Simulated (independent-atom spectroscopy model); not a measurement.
**X-ray reflectivity of Ti / SrTiO₃**

Model calculation of the specular X-ray reflectivity by Parratt recursion with Névot-Croce roughness and Henke factors; no beam divergence or background; θ is the grazing angle of incidence, not 2θ. Photon energy 17479.3 eV; layers from the top.

| layer | density (g/cm³) | thickness (nm) | roughness of its top (nm) |
| --- | --- | --- | --- |
| Ti | 4.45 | 2.48 | 0.83 |
| SrTiO₃ | 5.12 | substrate | 0.83 |

| θ (°) | log₁₀ R |
| --- | --- |
| 0.1 | -0.03 |
| 0.15 | -0.54 |
| 0.2 | -1.61 |
| 0.25 | -2.23 |
| 0.3 | -2.73 |
| 0.35 | -3.17 |
| 0.4 | -3.56 |
| 0.45 | -3.91 |
| 0.5 | -4.23 |
| 0.55 | -4.53 |
| 0.6 | -4.81 |
| 0.65 | -5.09 |
| 0.7 | -5.37 |
| 0.75 | -5.67 |
| 0.8 | -5.98 |
| 0.85 | -6.32 |
| 0.9 | -6.67 |
| 0.95 | -7.05 |
| 1 | -7.44 |
| 1.05 | -7.86 |
| 1.1 | -8.29 |
| 1.15 | -8.73 |

The reflectivity stays below one half from 0.15° on. Away from its ends the grid shows no minima deeper than 0.02 in log₁₀ R, and log₁₀ R is -8.7 at 1.15°.
